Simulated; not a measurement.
How far is this BaIBr from the hull?

These are results of an electronic-structure code, DFT PBE, scalar-relativistic, plane waves, PAW, not measurements. All cells share a 420 eV cutoff and Γ-centred k meshes spaced at most about 0.3 Å⁻¹ (2π included). No spin polarisation.

Formation energies are uncorrected and refer to the elements' standard structures at the same level. The references include crystalline Br.

These are static total energies at zero pressure. Spin–orbit coupling, which can matter for I, is left out. The reference forms of Br and I are held partly by dispersion forces, which this level lacks.

The competitors are the elements and 4 reference phases of this chemical system (from databases or known types, among them BaBr2, BaIBr), relaxed at the same level; some compounds that the Crystallography Open Database lists aren't among them, so the margin is a lower bound.

The candidate was reached from: Janus sheet of the LaI2 type. Only a and b repeat, and vacuum parts the sheet from its images along c.

```xyz
3
Lattice="4.2050 0.0000 0.0000 0.0000 4.2050 0.0000 0.0000 0.0000 31.0622" Properties=species:S:1:pos:R:3 pbc="T T F"
Ba    0.0000    0.0000    9.1491
I     2.1025    2.1025    7.1261
Br    2.1025    2.1025   10.8388
```

Problem. Is it stable, and against what?

Solution. Not the lowest form: another structure of the same formula lies lower. Its formation energy is -1.876 eV/atom. The lowest competing phase at this composition is this:

```json
{"phase": "BaIBr", "space group": "Pnma (No. 62)", "source": "Materials Project", "share of atoms": "1.0000", "ΔE_f (eV/atom)": "-2.064"}
```

The candidate lies 188 meV/atom above this phase. Its margin to the true hull is at least that. The rivals are bulk phases, so the margin includes the cost of making a free sheet. Whether it is a true minimum wasn't tested by phonons.
